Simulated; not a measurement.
## Relaxing HfW

Level of theory: DFT PBEsol, scalar-relativistic, plane waves, PAW. Run with 420 eV cutoff, 16×16×10 k-mesh, Gaussian smearing of 0.10 eV, no spin polarisation.

What was changed in TiW: Ti → Hf on all its sites, cell and atoms relaxed.

Spin–orbit coupling is left out, which can shift energies with elements as heavy as these.

Command:

```bash
dft run input.yaml --threads 1 --pin off --max-ram 1331MiB --backend cpu --events-out ev --progress --plain --runs-dir out
```

Input:

```yaml
crystal:
  lattice:
    - [1.6202899282, -2.3238988512, 0.0]
    - [1.6202899282, 2.3238988512, 0.0]
    - [0.0, 0.0, 4.5649443723]
  atoms:
    - { symbol: Hf, position: [0.0, 0.0, 0.0] }
    - { symbol: W, position: [0.5, 0.5, 0.5] }
basis:
  ecutwfc: 420
kpoints:
  mp_grid: { grid: [16, 16, 10] }
hamiltonian:
  xc: pbesol
scf:
  occupations: { method: gaussian, width: 0.1 }
output:
  forces: true
  stress: true
  eigenvalues: true
relax:
  adjacent_minimum: "off"
  f_tol: 0.01
  max_steps: 60
  cell: { stress_tol: 0.1 }
```

F is the free energy. Steps run on the plane waves of an earlier cell, but the last one, and at times one on the way, on a freshly chosen basis, so a repeated geometry can differ a little in energy.

At step 2 the energy rises: a step can overshoot before the optimiser corrects it.

Steps:

| step | F − F(1) (eV) | largest force component (eV/Å) | V (Å³/atom) | P (GPa) |
| --- | --- | --- | --- | --- |
| 1 | 0.0000 | 0.000 | 17.189 | 6.58 |
| 2 | 0.1190 | 0.000 | 19.271 | -13.57 |
| 3 | -0.0214 | 0.000 | 17.818 | -0.80 |
| 4 | -0.0219 | 0.000 | 17.748 | -0.04 |
| 5 | -0.0219 | 0.000 | 17.744 | 0.01 |
| 6 | -0.0223 | 0.000 | 17.744 | 0.00 |

Relaxed structure:

```
CELL_PARAMETERS angstrom
1.63603 -2.34957 0.00000
1.63603 2.34957 0.00000
0.00000 0.00000 4.61600
ATOMIC_POSITIONS crystal
Hf 0.00000 0.00000 0.00000
W 0.50000 0.50000 0.50000
```

The structure is orthorhombic, space group Cmmm (No. 65). The conventional cell has a = 3.272 Å, b = 4.699 Å, c = 4.616 Å, α = 90.00°, β = 90.00°, γ = 90.00°. Hf (site symmetry mmm) is surrounded by 4 W at 2.83 Å and 4 Hf at 2.86 Å. Around W (site symmetry mmm) lie 4 Hf at 2.83 Å and 4 W at 2.86 Å.

The run converged. The run took about 40 core-seconds.